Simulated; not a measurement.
In DFT-r²SCAN with PAW potentials, CoPtRh in the trigonal phase (P3m1; Co on 1a, Pt on 1b, Rh on 1c) relaxes to a = 2.688 Å, c = 6.541 Å. Co has 12 nearest neighbours from 2.54 Å (cuboctahedral); Pt has 12 nearest neighbours from 2.64 Å (cuboctahedral). Against the elements it lies at -3.3 kJ/mol of atoms, with no fitted shifts.

Electronic character: metallic (no gap). The magnetic state found is ferromagnetic. The net moment is 1.11 μB per atom.

Bader charges are Co +0.44, Pt -0.32, Rh -0.12 e.

The start of the workflow was typed in or built on a structure type; neither database checked (COD, Materials Project) lists it. Whether it is the stable phase at ambient conditions was not checked. The r²SCAN relaxation kept the symmetry of its start; its stability against distortions is not shown here. Magnetic state: ferromagnetic, chosen from 3 collinear starts compared on coarse meshes (ties went to the first, and starts can fall back to one state), not a proven ground state. Other orbital occupations within this spin state were not tried. For itinerant 3d metals, meta-GGAs of the SCAN family and hybrids are commonly reported to give too large moments. Axis ratios of metals converge slowly with the k-mesh, so a and c are less sure than the volume. The references are the lowest solids computed at this level, not always the standard phases. Scalar-relativistic: spin–orbit coupling is off unless named, which matters more the heavier the elements.

Potentials: the earlier of the program's two PAW sets. The files were generated under PBE; for other functionals the program regenerates the frozen cores, and for LDA and PBEsol the local potential too.
